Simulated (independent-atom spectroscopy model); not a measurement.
Line intensities are computed for a thin foil, without absorption or detector efficiency. Only a fixed set of main lines is modelled (Kα, Kβ; from Sc Lℓ, Lη, Lα, Lβ1-4,6,15, Lγ1-3; from Gd Mα and Mβ, which are rough), and Siegbahn partners within 80 eV are merged at their weighted mean. Lines under 0.5 % are left out. Conditions: 120 keV beam, spectrum up to 10 keV.

Question: Every element of the compound shows at least one peak. Which elements are present, and in what ratio?

```tsv
energy (keV)	relative intensity
0.348	10.2
0.353	5.0
0.396	11.2
0.400	5.7
0.468	3.1
2.905	1.9
3.112	0.57
3.286	50.1
3.487	19.6
3.559	5.1
3.714	5.5
3.922	2.2
4.089	100.0
4.160	0.97
4.460	12.8
```

In this model the signal per atom, relative to the largest, is 0.998 for the peak at 4.089, 1.00 for the peak at 3.286.

Answer: Sc₂In. Assignments: 0.348 Sc Lℓ, 0.353 Sc Lη, 0.396 Sc Lα1,2, 0.400 Sc Lβ1, 0.468 Sc Lβ3,4, 2.905 In Lℓ, 3.112 In Lη, 3.286 In Lα1,2, 3.487 In Lβ1, 3.559 In Lβ3,4, 3.714 In Lβ2,15, 3.922 In Lγ1, 4.089 Sc Kα1,2, 4.160 In Lγ2,3, 4.460 Sc Kβ1,3. Intensity over signal per atom gives Sc 100.0/0.998 ≈ 100, In 50.1/1.00 ≈ 50, in the ratio 2 : 1.
